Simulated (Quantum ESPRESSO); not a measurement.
ScF3, space group R32 (No. 155):

```yaml
crystal:
  lattice:
    - [2.88541, 1.66589, 2.28452]
    - [-2.88541, 1.66589, 2.28452]
    - [0.00000, -3.33178, 2.28452]
  atoms:
    - { symbol: Sc, position: [0.00000, 0.00000, 0.00000] }
    - { symbol: F, position: [0.50000, 0.00056, 0.99944] }
    - { symbol: F, position: [0.99944, 0.50000, 0.00056] }
    - { symbol: F, position: [0.00056, 0.99944, 0.50000] }
```
The cell was made here from a computed Materials Project entry: strained by -2 % along the unique axis and by +1 % across it, atoms relaxed (PBE without dispersion, pw.x of a modified build of Quantum ESPRESSO, symmetry kept). The parent is ScF3 in R32; whether this form has been observed was not checked. Stability against distortions was not tested. The run has no spin polarisation.

| site | Wyckoff letter | site symmetry |
|---|---|---|
| Sc | a | 32 |
| F | e | 2 |

Cores are frozen. Against all-electron runs on small test molecules, this scheme's |Vzz| missed by −11 % on Sc, −6 to +4 % (−29 % in KF) on F.

Question: Where does symmetry force the field gradient to vanish or to be axial, and what does PBE PAW (JTH datasets; density from pw.x of Quantum ESPRESSO, gradients reconstructed from it by a script) give?

Answer: 
```json
[
 {"site": "Sc", "by symmetry": "axial, η = 0 (an axis of order 3 or more)", "Vzz (a.u.)": "0.069", "η_Q": "0.00"},
 {"site": "F", "by symmetry": "η is free", "Vzz (a.u.)": "0.635", "η_Q": "0.02"}
]
```
